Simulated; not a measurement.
AlP:
```cif
data_Al4P4
_chemical_formula_sum 'P4 Al4'
_space_group_name_H-M_alt 'F-43m'
_space_group_IT_number 216
_space_group_name_Hall 'F -4 2 3'
_cell_length_a 5.47862
_cell_length_b 5.47862
_cell_length_c 5.47862
_cell_angle_alpha 90.000
_cell_angle_beta 90.000
_cell_angle_gamma 90.000
loop_
_atom_site_label
_atom_site_type_symbol
_atom_site_symmetry_multiplicity
_atom_site_Wyckoff_symbol
_atom_site_fract_x
_atom_site_fract_y
_atom_site_fract_z
_atom_site_occupancy
P1 P 4 c 0.25000 0.25000 0.25000 1
Al1 Al 4 a 0.00000 0.00000 0.00000 1
```
(The calculation used a cell of 2 atoms; values per cell refer to that cell.)

Relaxed with r²SCAN. r²SCAN in a plane-wave PAW code gives a gap of 1.93 eV.

Question: What gap does HSE06 give on the same cell (PAW)?

Answer: 2.28 eV, 0.36 eV more. The hybrid was solved on a coarser mesh and at special points; its gap is the smallest among all of these.

| k | v1 r²SCAN | c1 r²SCAN | v1 HSE06 | c1 HSE06 |
|---|---|---|---|---|
| Γ | 0.00 | 3.91 | ? | ? |
| X | -2.16 | 1.93 | -2.29 | 2.28 |
| L | -0.79 | 3.28 | ? | ? |
| W | -2.85 | 4.70 | ? | ? |
| K | -1.78 | 2.81 | ? | ? |

Question: Top valence (v1) and lowest conduction level (c1) in eV from each method's valence maximum (which need not be a listed point): supply the withheld HSE06 values.

Answer: 
- W, v1 HSE06: -3.01
- W, c1 HSE06: 5.14
- K, v1 HSE06: -1.88
- K, c1 HSE06: 3.20
- Γ, v1 HSE06: 0.00
- Γ, c1 HSE06: 4.15
- L, v1 HSE06: -0.83
- L, c1 HSE06: 3.63

Cost on shared cores: the r²SCAN run (SCF on a 9×9×9 mesh, then bands and DOS) around 15 core-seconds (rough), the HSE06 run (SCF on 7×7×7, then a few points) around 80 core-seconds (rough); the tasks are unlike.

The cell was relaxed with r²SCAN under the symmetry of its start; phonons on a q-mesh show no instability.

Potentials: the later of the program's two PAW sets.
